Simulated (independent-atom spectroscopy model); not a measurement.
**X-ray reflectivity of Cu / InP**

Simulated: specular X-ray reflectivity by Parratt recursion with Névot-Croce roughness and Henke factors; no beam divergence or background; θ is the grazing angle of incidence, not 2θ. Photon energy 10000 eV; layers from the top.

```csv
layer,density (g/cm³),thickness (nm),roughness of its top (nm)
Cu,8.53,6.97,0.67
InP,4.81,substrate,0.5
```

```csv
θ (°),log₁₀ R
0.1,-0.04
0.15,-0.06
0.2,-0.09
0.25,-0.22
0.3,-0.44
0.35,-0.69
0.4,-0.98
0.45,-1.35
0.5,-1.80
0.55,-2.35
0.6,-2.87
0.65,-2.88
0.7,-2.74
0.75,-2.69
0.8,-2.75
0.85,-2.89
0.9,-3.12
0.95,-3.44
1,-3.89
1.05,-4.51
1.1,-4.67
1.15,-4.33
1.2,-4.15
1.25,-4.10
1.3,-4.16
1.35,-4.30
1.4,-4.53
1.45,-4.88
1.5,-5.43
1.55,-6.59
1.6,-6.33
1.65,-5.69
1.7,-5.47
1.75,-5.42
1.8,-5.48
1.85,-5.62
1.9,-5.86
1.95,-6.20
2,-6.69
2.05,-7.35
2.1,-7.30
2.15,-6.95
2.2,-6.79
2.25,-6.76
2.3,-6.82
2.35,-6.96
2.4,-7.17
2.45,-7.44
2.5,-7.76
2.55,-8.03
```

The reflectivity stays below one half from 0.3° on. Away from its ends the grid shows 4 minima deeper than 0.02 in log₁₀ R, and log₁₀ R is -8.0 at 2.55°.
